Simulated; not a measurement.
# Data sheet: YbSi$_{2}$ (DFT)

YbSi2:
Space group Fm-3m (No. 225); a = b = c = 6.4593 Å, α = β = γ = 90.00°

```tsv
atom	site	symmetry	x	y	z
Yb	4a	m-3m	0.0000	0.0000	0.0000
Si	8c	-43m	0.2500	0.2500	0.2500
```
(The calculation used a cell of 3 atoms; values per cell refer to that cell.)

Space group Fm-3m (No. 225), fluorite; conventional cell a = b = c = 6.4593 Å, α = β = γ = 90.00°.

Method: PBE (plane waves, PAW). The cell and atoms are relaxed at this level. Other levels are named where they apply.

**Cell and energy**

| Quantity | Value |
|---|---|
| Volume per atom | 22.46 Å³ |
| Density | 5.65 g/cm³ |
| Formation energy from the elements (no fitted shifts) | 0.21 eV/atom |

**Electronic structure**

| Item | Value |
|---|---|
| Electronic character | metallic (no gap) |
| Density of states at the Fermi level | 0.49 states/eV per atom (mean over ±0.08 eV) |

**Magnetism**

| Property | Result |
|---|---|
| Magnetic order | non-magnetic (starting moments vanished) |

**Mechanics**

| Property | Result |
|---|---|
| Bulk modulus (Birch–Murnaghan fit) | 511 kbar |
| Pressure derivative B′ | 3.6 |

A made-up cell: these elements were put on the sites of a structure type; neither database checked (COD, Materials Project) lists it. COD files the formula under space group No. 191, so this cell is another polymorph or a model. Whether it is the stable phase at ambient conditions was not checked. Symmetry was held in the PBE relaxation; whether a distortion lowers the energy is not shown. The workflow began spin-polarised and lost its moments. The 4f shell is in the valence. No Hubbard U is applied. The references are the lowest solids computed at this level, not always the standard phases. Spin–orbit coupling is left out wherever it is not named.

Potentials: the later of the program's two PAW sets.
